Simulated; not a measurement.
TePb (rock salt, space group No. 225) under volume change, DFT-PBEsol with PAW potentials, scaled uniformly.

| V (Å³/atom) | E − E(relaxed) (meV/atom) | P (GPa) | gap on the k-mesh (eV) |
|---|---|---|---|
| 30.421 | 45.3 | 5.26 | 0.41 |
| 31.423 | 19.0 | 3.21 | 0.50 |
| 32.426 | 4.5 | 1.47 | 0.58 |
| 33.429 | 0.0 | 0.01 | 0.65 |
| 34.432 | 4.0 | -1.24 | 0.71 |
| 35.435 | 15.1 | -2.29 | 0.76 |
| 36.438 | 32.3 | -3.18 | 0.81 |

Task: What does a third-order Birch–Murnaghan fit give for V₀, B₀ and B′?

Result: V₀ = 33.43 Å³/atom, B₀ = 44.9 GPa, B′ = 4.5.

Task: How does the gap respond to pressure near equilibrium?

Result: dE_g/d ln V ≈ 2.2 eV, so dE_g/dP = −(dE_g/d ln V)/B₀ ≈ -49 meV/GPa (for the gap sampled on this mesh).

Space group Fm-3m (rock salt). The PBEsol relaxation kept the symmetry of its start. Spin–orbit coupling is left out wherever it is not named.

Potentials: the later of the program's two PAW sets.
